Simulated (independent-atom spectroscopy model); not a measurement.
# Tl₄HgI₆: ion backscattering

Material: Tl₄HgI₆, density 6.719 g/cm³ (from a DFT-relaxed cell). Calculated for a thin film: kinematic factor at the mean atomic weight, Rutherford cross section in the laboratory frame with L'Ecuyer screening, area = atoms × cross section. Energy loss, isotope splitting and nuclear resonances are left out, resolution is ideal, and atoms about as light as the ion give no peak.

Conditions: 0.2 MeV ¹H ions, scattering angle 165°.

```tsv
energy (keV)	assignment	relative intensity	kinematic factor	cross section (b/sr)
193.9	I	66.8	0.9693	89.5
196.1	Hg	24.4	0.9804	196
196.2	Tl	100.0	0.9808	201
```

Question: How do the shares of the listed intensity compare with the atomic fractions?

Answer: Tl: 52.3 % of the intensity, 36.4 % of the atoms; I: 34.9 % of the intensity, 54.5 % of the atoms; Hg: 12.8 % of the intensity, 9.1 % of the atoms. The Rutherford cross section grows roughly as Z².
